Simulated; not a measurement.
Input:

GaNi$_{3}$N:
```cif
data_GaNNi3
_chemical_formula_sum 'Ga1 N1 Ni3'
_space_group_name_H-M_alt 'P 1'
_space_group_IT_number 1
_cell_length_a 3.73031
_cell_length_b 3.73031
_cell_length_c 3.73031
_cell_angle_alpha 90.000
_cell_angle_beta 90.000
_cell_angle_gamma 90.000
loop_
_space_group_symop_operation_xyz
  'x, y, z'
loop_
_atom_site_label
_atom_site_type_symbol
_atom_site_fract_x
_atom_site_fract_y
_atom_site_fract_z
_atom_site_occupancy
Ga1 Ga 0.00000 0.00000 0.00000 1
N1 N 0.50000 0.50000 0.50000 1
Ni1 Ni 0.00000 0.50000 0.50000 1
Ni2 Ni 0.50000 0.50000 0.00000 1
Ni3 Ni 0.50000 0.00000 0.50000 1
```

This is the PBEsol-relaxed structure.

All from PBEsol (plane waves, PAW), unless another level is named. Estimate the Young's modulus.

189 GPa.

Next, the highest zone-centre frequency?

613 cm^-1.

And the elastic constants (relaxed ions, GPa)?

C11 = 367, C12 = 147, C44 = 50.9.

Space group Pm-3m (anti-perovskite). The cell is a constructed one: a structure type filled with these elements; neither database checked (COD, Materials Project) lists it. Its standing as an ambient phase is unchecked. Symmetry was held in the PBEsol relaxation; phonons show weakly imaginary modes. The workflow began spin-polarised and lost its moments. As this level gives no gap, shear constants depend on the k-mesh and smearing (Fermi–Dirac, 0.1 eV here). As this level gives no gap, phonon frequencies hold no LO–TO term and depend on the k-mesh and smearing (Fermi–Dirac, 0.1 eV here).

Potentials: the earlier of the program's two PAW sets. The files were generated under PBE; for other functionals the program regenerates the frozen cores, and for LDA and PBEsol the local potential too.
